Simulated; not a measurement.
Polymorphs of WSe₂

12 relaxations of WSe2 ended in 10 distinct structures. All values below come from r2SCAN (plane waves to 500 eV, PAW, scalar-relativistic).

| # | space group | Pearson | type | E − E(lowest) (eV/atom) | V (Å³/atom) | gap (eV, no SOC) | coordination | runs ending here | spin order |
|---|---|---|---|---|---|---|---|---|---|
| 1 | Pnma | oP12 | – | 0.000 | 22.55 | 0.08 | – | 1 | non-magnetic |
| 2 | P4₂/mnm | tP6 | rutile type | 0.40 | 21.41 | 0.00 | W 6 (octahedral), Se 3 | 1 | non-magnetic |
| 3 | Pa-3 | cP12 | – | 0.47 | 20.57 | 0.00 | – | 1 | ferromagnetic |
| 4 | I4₁/amd | tI12 | anatase type | 0.59 | 20.36 | 0.00 | Se 3, W 6 (octahedral) | 1 | non-magnetic |
| 5 | Fm-3m | cF12 | AFLOW prototype AB2_cF12_225_a_c (C1, as in CaF2) | 0.63 | 20.46 | 0.00 | – | 3 | ferromagnetic |
| 6 | P2 | mP12 | – | 0.63 | 30.66 | 0.00 | – | 1 | non-magnetic |
| 7 | P3₁21 | hP9 | AFLOW prototype A2B_hP9_152_c_a (as in SiO2) | 0.71 | 31.05 | 0.00 | – | 1 | non-magnetic |
| 8 | Pn-3m | cP6 | AFLOW prototype A2B_cP6_224_b_a (C3, as in Cu2O) | 0.78 | 26.35 | 0.00 | – | 1 | non-magnetic |
| 9 | P6₃/mmc | hP6 | B8₂, as in InNi2 | 1.31 | 20.91 | 0.00 | – | 1 | ferromagnetic |
| 10 | P6₃/mmc | hP12 | – | 1.64 | 20.42 | 0.00 | – | 1 | non-magnetic |

Coordination numbers (neighbours up to the widest gap in distance over summed covalent radii, below 1.35; n+m marks a second, longer set; metal–metal contacts left out). Pnma, oP12, non-magnetic is the lowest among the structures calculated here; it relaxed from a cotunnite-type start into a layered structure. The known stable phase, layered 2H-WSe₂ (MoS₂ type, trigonal-prismatic W), is not in the table.

```cif
data_Se8W4
_chemical_formula_sum 'W4 Se8'
_space_group_name_H-M_alt 'Pnma'
_space_group_IT_number 62
_space_group_name_Hall '-P 2ac 2n'
_cell_length_a 5.92896
_cell_length_b 3.31317
_cell_length_c 13.77675
_cell_angle_alpha 90.000
_cell_angle_beta 90.000
_cell_angle_gamma 90.000
loop_
_space_group_symop_operation_xyz
  'x, y, z'
  '-x, -y, -z'
  '-x+1/2, -y, z+1/2'
  'x+1/2, y, -z+1/2'
  'x+1/2, -y+1/2, -z+1/2'
  '-x+1/2, y+1/2, z+1/2'
  '-x, y+1/2, -z'
  'x, -y+1/2, z'
loop_
_atom_site_label
_atom_site_type_symbol
_atom_site_symmetry_multiplicity
_atom_site_Wyckoff_symbol
_atom_site_fract_x
_atom_site_fract_y
_atom_site_fract_z
_atom_site_occupancy
W1 W 4 c 0.18866 0.75000 0.49389 1
Se1 Se 4 c 0.08547 0.25000 0.36401 1
Se2 Se 4 c 0.07816 0.75000 0.10040 1
```

 3 generated cells of layers, chains or molecules, poorly bound without dispersion, are left out. Each run could gain symmetry but not lose that of its start, so entries can be saddle points. All entries are generated cells (placed on structure types or drawn at random) that were not matched to a known phase here. The P6₃/mmc, hP6 entry shares its space group and Pearson symbol with 2H-WSe₂ but is a different, non-layered structure. Each structure is listed in the lowest spin state found for it. Static energies at zero pressure. Each cell has its own k-point mesh; energy differences are given only to the digits this allows. Spin states reached: non-magnetic, ferromagnetic; non-magnetic ones ran without spin or lost their moments; spin orders were not searched systematically. Without a van der Waals term the distances between weakly bound units are poorly fixed. Without spin-orbit coupling the bands of the heavy element are not split, so the gap can be far off. Gaps of cells over 8 atoms come from the SCF mesh and high-symmetry points alone.
